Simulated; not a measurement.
WS₂ (R3m), relaxed with LDA (plane waves, PAW): a = b = 3.130 Å, c = 18.174 Å, α = β = 90.00°, γ = 120.00°.

gap (eV): 0.86
ΔH_f (eV/atom): -0.95
electron conductivity mass (mₑ): 0.50

**Question.** The same phase is relaxed and computed with r²SCAN+D4 in the same code. What are the cell and these values now?

**Answer.** a = b = 3.173 Å, c = 18.815 Å, α = β = 90.00°, γ = 120.00°.

- gap (eV): 1.21
- ΔH_f (eV/atom): -0.92
- electron conductivity mass (mₑ): 0.58

Not the usual ambient phase: WS2, R3m (W on 3a, S on 3a, S on 3a). Weakly bound layers, chains or molecules computed without a dispersion correction, so cells and soft constants are ill determined: WS2, R3m (W on 3a, S on 3a, S on 3a) with LDA. All cells were relaxed under the symmetry of their starts (and spin orders); stability against distortions was not tested throughout. Rows with no word on spin ran without spin polarisation. Spin–orbit coupling is left out wherever it is not named.

Potentials: the later of the program's two PAW sets.

The program is a plane-wave DFT code.

Formation energies count from the lowest solids of the elements computed at the same level, not from gases.
